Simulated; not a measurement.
Values for one crystal, relaxed and computed with r²SCAN in a plane-wave PAW code; other levels are named.

| Item | Result |
|---|---|
| Volume per atom | 27.31 Å³ |
| Band gap | 1.67 eV (direct) |
| Conduction-band minimum | at Γ |
| Pressure derivative B′ | 5.2 |
| Formation energy from the elements (no fitted shifts) | -0.19 eV/atom |
| Valence-band maximum | at Γ |
| Hole effective mass, band 3 of 3 at the edge | 0.22 along x, 0.22 along y (mₑ) |

**Question.** Which of these materials gives this?
(A) NaI, rock salt
(B) AlCuGeSe4, I-4 (Al on 2c, Cu on 2a, Ge on 2b, Se on 8g)
(C) TaCu3Te4, P-43m (Ta on 1a, Cu on 3d, Te on 4e)
(D) CuI, nearly zinc blende

**Answer.** D, CuI, nearly zinc blende

Space group Pc (nearly zinc blende). The cell lies within 0.08 Å of space group F-43m (zinc blende), so the lower symmetry may be a remainder of the relaxation. The cell was relaxed with r²SCAN under the symmetry of its start. No spin polarisation was allowed. The references are the lowest solids computed at this level, not always the standard phases. Scalar-relativistic: spin–orbit coupling is off unless named, which matters more the heavier the elements.

Potentials: the later of the program's two PAW sets.
